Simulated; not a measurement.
Yb:
```xyz
1
Lattice="-1.9935 1.9935 1.9935 1.9935 -1.9935 1.9935 1.9935 1.9935 -1.9935" Properties=species:S:1:pos:R:3 pbc="T T T"
Yb     0.0000     0.0000     0.0000
```

Relaxed with PBEsol. Special points in fractions of this cell's reciprocal vectors: Γ (0.000, 0.000, 0.000); H (0.500, -0.500, 0.500); N (0.000, 0.000, 0.500); P (0.250, 0.250, 0.250).

List the band energies nearest the Fermi level at these points for the unnamed program at the PBEsol with spin–orbit coupling level (PAW).

In eV from the Fermi level; about four levels below and three above (degenerate sets whole), none deeper than 8.9 eV; points with the same levels are listed once.

```csv
k,below,above
Γ,-0.12 -0.12 -0.07 -0.07,2.91 2.91 2.91 2.91
H,-0.10 -0.10 -0.10 -0.10,5.08 5.08 6.39 6.39 6.39 6.39
N,-0.13 -0.13 -0.09 -0.09,0.95 0.95 1.20 1.20
P,-0.13 -0.13 -0.13 -0.13,0.16 0.16 0.60 0.60 0.60 0.60
```

Space group Im-3m (bcc (W type)). The first step of the workflow began from a Materials Project structure, measured or hypothetical; the Crystallography Open Database copy checked does not list it. It is not the phase usual at ambient conditions (space group No. 225). The cell was relaxed with PBEsol under the symmetry of its start; its stability against distortions is not shown here. The run is not spin-polarised. The 4f shell is in the valence. No Hubbard U is applied.

Potentials: the earlier of the program's two PAW sets. The files were generated under PBE; for other functionals the program regenerates the frozen cores, and for LDA and PBEsol the local potential too.
